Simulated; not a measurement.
An unnamed-code run. Input:

Unnamed-code input:
```yaml
crystal:
  lattice:
    - [2.7238020481, 0.0, 0.0]
    - [-1.361901024, 2.3588817685, 0.0]
    - [0.0, 0.0, 8.723069328]
  atoms:
    - { symbol: Tc, position: [0.0, 0.0, 0.0] }
    - { symbol: Tc, position: [0.0, 0.0, 0.5] }
    - { symbol: Tc, position: [0.3333333333, 0.6666666667, 0.25] }
    - { symbol: Tc, position: [0.6666666667, 0.3333333333, 0.75] }
kpoints:
  mp_grid: { grid: [17, 17, 5] }
  band_path:
    path:
      - [[0.0, 0.0, 0.0], [0.5, 0.0, 0.0], [0.3333333333, 0.3333333333, 0.0], [0.0, 0.0, 0.0], [0.0, 0.0, 0.5], [0.5, 0.0, 0.5], [0.3333333333, 0.3333333333, 0.5], [0.0, 0.0, 0.5]]  # Γ-M-K-Γ-A-L-H-A
      - [[0.5, 0.0, 0.5], [0.5, 0.0, 0.0]]  # L-M
      - [[0.3333333333, 0.3333333333, 0.5], [0.3333333333, 0.3333333333, 0.0]]  # H-K
    npoints: 12
basis: { xc_grid: 2 }
hamiltonian:
  xc: pbesol
  pseudopotentials: { kind: paw }
scf:
  n_extra_bands: 8
  convergence: { dr2_threshold: 0.0000000001 }
  occupations: { method: gaussian, width: 0.1 }
checkpoint: { write: metal.run }
output:
  forces: true
  stress: true
  eigenvalues: true
  cutoff_correction: 700 eV
  dos:
    e_range: [-15.0, 12.0]
    de: 0.05
    nscf_kmesh: { grid: [26, 26, 7] }
    projected: { site_lists: { cell: [Tc] } }
```

Output (shortened):

```
Pseudopotentials: kind: paw
Pseudopotential: Tc, paw, valence charge 15
Functional definition: PBEsol
Crystal: 4 atoms, lattice volume = 56.047 Å³
Basis set: ecut = 500 eV, 1387 PW (Γ), exchange–correlation on 40×40×128 points (8 copies of the dense FFT grid, shifted against one another)
Bands: 38, of which v1, the nominal top of the filled ones, is band 30 counted from 1 (29 counted from 0)
Symmetry: 24 space group operations
Space group: P63/mmc (ITA 194), of the structure as read, at distance tolerance 3.8e-5 Å
k-points: 99 of 1445
PAW frozen core: Tc, regenerated for the run's functional, and the local potential with it
Initial density: superposition of atomic densities (chi_scale 0.1, normalization cell)
Initial wavefunctions: pseudopotential atomic-orbital guess
Eigensolver: davidson
Functional: x = pbesol(κ = 0.804, μ = 0.12345679012345678), c = pbesol(β = 0.046)
SCF iter   1: F=—  HF=-21351.508894 eV  |F-HF|=—  |Δ(HF+E_count)|=         —  Δρ=6.29e-2  dr2=2.08e0  ethr=3.10e-3  ⟨swp⟩=5.7  Hψ=12943  notcnv=0
all-band conjugate gradients solve this SCF's bands
preconditioner: auto → Kerker (q_TF=auto, 2.759 Å⁻¹)
SCF iter   2: F=—  HF=-21350.901648 eV  |F-HF|=—  |Δ(HF+E_count)|=   6.07e-1  Δρ=3.10e-2  dr2=4.89e-1  ethr=3.10e-3  ⟨swp⟩=2.9  Hψ=6876  notcnv=0  defer=156
SCF iter   3: F=—  HF=-21350.733295 eV  |F-HF|=—  |Δ(HF+E_count)|=   1.68e-1  Δρ=4.40e-3  dr2=4.48e-3  ethr=8.15e-4  ⟨swp⟩=3.0  Hψ=7206  notcnv=0  defer=156
SCF iter   4: F=—  HF=-21350.732605 eV  |F-HF|=—  |Δ(HF+E_count)|=   6.90e-4  Δρ=5.56e-4  dr2=1.45e-4  ethr=7.47e-6  ⟨swp⟩=1.1  Hψ=3908  notcnv=0  defer=153
SCF iter   5: F=—  HF=-21350.732570 eV  |F-HF|=—  |Δ(HF+E_count)|=   3.48e-5  Δρ=1.25e-4  dr2=7.20e-6  ethr=2.41e-7  ⟨swp⟩=2.7  Hψ=6345  notcnv=0  defer=153
SCF iter   6: F=—  HF=-21350.732567 eV  |F-HF|=—  |Δ(HF+E_count)|=   2.78e-6  Δρ=1.90e-5  dr2=2.09e-7  ethr=1.20e-8  ⟨swp⟩=2.0  Hψ=5064  notcnv=0  defer=153
SCF iter   7: F=—  HF=-21350.732567 eV  |F-HF|=—  |Δ(HF+E_count)|=   7.60e-7  Δρ=4.04e-6  dr2=7.24e-9  ethr=3.48e-10  ⟨swp⟩=2.0  Hψ=5075  notcnv=0  defer=153
SCF iter   8: F=—  HF=-21350.732567 eV  |F-HF|=—  |Δ(HF+E_count)|=   1.38e-9  Δρ=6.39e-7  dr2=1.39e-10  ethr=1.21e-11  ⟨swp⟩=2.0  Hψ=5012  notcnv=0  defer=153
SCF iter   9: F=-21350.732567 eV  HF=-21350.732567 eV  |F-HF|=3.64e-12  |Δ(HF+E_count)|=  7.28e-12  Δρ=1.21e-7  dr2=3.95e-12  ethr=1.00e-12  ⟨swp⟩=7.9  Hψ=13273  notcnv=0
SCF 1 converged in 9 iterations: F = -21350.732567 eV  dr2 = 3.95e-12
NSCF: frozen V_eff on 111 k-points
NSCF: frozen V_eff on 280 k-points
SCF converged after 9 iterations
Free energy (F): -21350.732567 eV
Harris-Foulkes:  -21350.732567 eV  (|F-HF|=3.64e-12)
Internal energy: -21350.716837 eV  (E = F + TS)
E sigma→0 (E₀):  -21350.724702 eV
Entropy (-TS):   -0.015730 eV (-3.933 meV/atom)
Estimated correction to a cutoff of 700 eV: -0.001150 eV
Fermi energy:    22.866695 eV
--- Per-component energies (eV) ---
  E_band       = -169.065344
  E_kinetic    = 2495.112929
  E_local      = -4661.906342  (includes V_loc(G=0)·N_el)
  E_nonlocal   = 1154.692029
  E_hartree    = 1254.356572
  E_xc         = -952.714132
  E_vxc        = -1177.706503  (∫ρ·V_xc dr)
  E_paw        = -12878.568271  (= ΣΔE_a)
  E_vpaw       = -487.970621  (= ΣTr[D̂ρ^β])
  E_aug_tail   = -0.000053  (compensation charges beyond the density's cutoff)
  E_ewald      = -7762.596946
  E_core_change = 0.907378  (= ΣΔE_core)
  E_smearing   = -0.015730  (= −TS)
  E_closure    = 0.000000  (closes the sum)
  Σ components = -21350.732567   (vs F -21350.732567, Δ=0.00e0)
  [band-id]    e_kinetic+e_local+e_nonlocal+2·e_hartree+e_vxc+e_vpaw+e_augmentation_tail = -169.065417   (vs E_band -169.065344, Δ=-7.27e-5)
--- Forces (eV/Å), atoms counted from 1 ---
  atom   1  Tc     0.00000000     0.00000000     0.00000000
  atom   2  Tc     0.00000000     0.00000000     0.00000000
  atom   3  Tc     0.00000000     0.00000000     0.00000000
  atom   4  Tc     0.00000000     0.00000000     0.00000000
  max |Σ_I F_I| component: 2.31e-18 eV/Å
--- Stress (GPa, compression-positive) ---
        0.002550       0.000000       0.000000
        0.000000       0.002550       0.000000
        0.000000       0.000000       0.007074
  P = ⅓ Tr σ = 0.0041 GPa (0.041 kbar)
  The stress holds the Pulay correction. Without it, at fixed plane waves, as pw.x and ABINIT print it: P = -0.0140 GPa
  The stress includes an estimate of the error left by incomplete SCF convergence (largest component 0.0001 GPa).
--- Band table (eV; the first three rows and the last of 99) ---
  k-point 0: bands = ["-43.9565", "-43.8449", "-43.8019", "-43.6872", "-16.6577", "-16.0047", "-15.9100", "-15.4504", "-15.4504", "-15.3545", "-15.3545", "-15.3461", "-15.3461", "-15.2486", "-15.2486", "-15.2136", "15.3389", "17.2114", "17.2605", "17.3021", "20.7838", "20.8689", "20.9007", "20.9007", "20.9249", "20.9249", "21.2847", "21.5483", "21.5483", "21.6601", "21.6601", "23.1255", "23.1255", "23.8660", "23.8660", "24.4970", "24.7591", "24.7591"]
  k-point 1: bands = ["-43.9503", "-43.8696", "-43.7769", "-43.6937", "-16.6245", "-16.1825", "-15.7281", "-15.4455", "-15.4455", "-15.3816", "-15.3816", "-15.3188", "-15.3188", "-15.2536", "-15.2536", "-15.2510", "15.4526", "16.8316", "17.2457", "17.4702", "20.6742", "20.9400", "20.9400", "20.9710", "20.9710", "21.2147", "21.4040", "21.4718", "21.4718", "21.5768", "21.5768", "23.2322", "23.2322", "23.8408", "23.8408", "24.1634", "24.8446", "24.8446"]
  k-point 2: bands = ["-43.9321", "-43.9039", "-43.7418", "-43.7127", "-16.5276", "-16.3754", "-15.5243", "-15.4314", "-15.4314", "-15.4094", "-15.4094", "-15.3588", "-15.2906", "-15.2906", "-15.2681", "-15.2681", "15.7800", "16.2735", "17.3367", "17.4422", "20.8071", "21.0304", "21.0413", "21.0413", "21.0747", "21.0747", "21.3353", "21.3353", "21.3984", "21.3984", "22.3165", "23.3310", "23.4717", "23.4717", "23.7083", "23.7083", "25.1012", "25.1012"]
  k-point 98: bands = ["-43.6756", "-43.6751", "-43.6296", "-43.6291", "-16.3311", "-16.3256", "-16.2702", "-16.2064", "-16.0732", "-16.0444", "-15.9834", "-15.9338", "-15.6286", "-15.6038", "-15.5662", "-15.5072", "18.1674", "18.2001", "18.9611", "19.0515", "19.3098", "19.3809", "19.5556", "19.7062", "20.8179", "20.8949", "20.9573", "21.0833", "22.6686", "22.7287", "23.6898", "23.7945", "25.2883", "25.4105", "25.6927", "25.7610", "30.8773", "30.9449"]
  band table: 38 of 38 bands, residual norms ≤ 1.0e-3 eV
```

Cost: roughly 50 core-seconds on shared cores.

Space group P6_3/mmc (dhcp (α-La type)). The workflow started from a Materials Project entry (that database holds measured and hypothetical structures alike). Its sites differ from those of the usual phase in this space group: another stacking or structure type. Symmetry was held in the PBEsol relaxation; its stability against distortions is not shown here. No spin polarisation was allowed. Axis ratios of metals converge slowly with the k-mesh, so a and c are less sure than the volume. Spin–orbit coupling is left out wherever it is not named.

Potentials: the later of the program's two PAW sets.

The unnamed code is a plane-wave DFT program.
